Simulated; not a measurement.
BaF$_{2}$ (fluorite, Fm-3m) under volume change, plane-wave PAW r²SCAN, scaled uniformly.

| V (Å³/atom) | E − E(relaxed) (meV/atom) | P (GPa) | gap on the k-mesh (eV) |
|---|---|---|---|
| 18.027 | 36.6 | 7.20 | 7.81 |
| 18.622 | (withheld) | (withheld) | (withheld) |
| 19.216 | 3.6 | 2.00 | 7.54 |
| 19.810 | 0.0 | 0.00 | 7.41 |
| 20.404 | 3.2 | -1.68 | 7.29 |
| 20.999 | (withheld) | (withheld) | (withheld) |
| 21.593 | 25.9 | -4.29 | 7.05 |

Question: Fill in the missing entries.

Answer: 
- 20.999, E − E(relaxed) (meV/atom): 12.2
- 20.999, P (GPa): -3.10
- 20.999, gap on the k-mesh (eV): 7.17
- 18.622, E − E(relaxed) (meV/atom): 15.3
- 18.622, P (GPa): 4.37
- 18.622, gap on the k-mesh (eV): 7.67

Question: What does a third-order Birch–Murnaghan fit give for V₀, B₀ and B′?

Answer: V₀ = 19.81 Å³/atom, B₀ = 61.0 GPa, B′ = 4.7.

Question: How does the gap respond to pressure near equilibrium?

Answer: dE_g/d ln V ≈ -4.2 eV, so dE_g/dP = −(dE_g/d ln V)/B₀ ≈ 69 meV/GPa (for the gap sampled on this mesh).

Symmetry was held in the r²SCAN relaxation. Spin–orbit coupling is left out wherever it is not named.

Potentials: the later of the program's two PAW sets.
